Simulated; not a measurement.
**What DFT gives for Cs2NaMnC6**

```xyz
10
Lattice="0.0000 4.1868 4.1868 4.1868 0.0000 4.1868 4.1868 4.1868 0.0000" Properties=species:S:1:pos:R:3 pbc="T T T"
C     1.8003    4.1868    4.1868
C     4.1868    1.8003    4.1868
C     6.5733    4.1868    4.1868
C     4.1868    6.5733    4.1868
C     4.1868    4.1868    1.8003
C     4.1868    4.1868    6.5733
Na    4.1868    4.1868    4.1868
Mn    0.0000    0.0000    0.0000
Cs    2.0934    2.0934    2.0934
Cs    6.2803    6.2803    6.2803
```

Method: r2SCAN, no spin polarisation; PAW, plane waves to 500 eV, 7×7×7 Γ-centred mesh, fermi-dirac occupations (width 0.1 eV), atoms fixed.

What is the formation energy?

2.36 eV an atom against the elements' usual phases (free molecules for gases, crystals otherwise, with no correction for O₂ or N₂), so at this geometry it isn't bound against them. Relaxing would lower it.

Describe some of the short contacts.

C–Mn at 1.80 Å: least valence density 1.10 e/Å³ and ELF 0.43 there. Na–C at 2.39 Å: least valence density 0.16 e/Å³ and ELF 0.05 there. Cs–C at 2.98 Å: least valence density 0.14 e/Å³ and ELF 0.09 there. Both are smooth PAW fields, read partly inside the augmentation spheres.

Metal or insulator?

It is a metal, with about 5.9 states/eV a cell as the mean within 0.25 eV of the Fermi level, mostly C p (92 %).

Is the cell too large or too small?

The pressure is 12.3 GPa (compression positive), so with the atoms held at these fractions the cell would first expand.

Origin: a known structure type with other elements, at an estimated volume, so it need not be a known compound. Caveats: no spin polarisation, so a magnetic state may lie lower.

Time and hardware: the run behind this (10 atoms in its input) took 1.7 min of wall time on one thread (processor not recorded). The program was a development build.
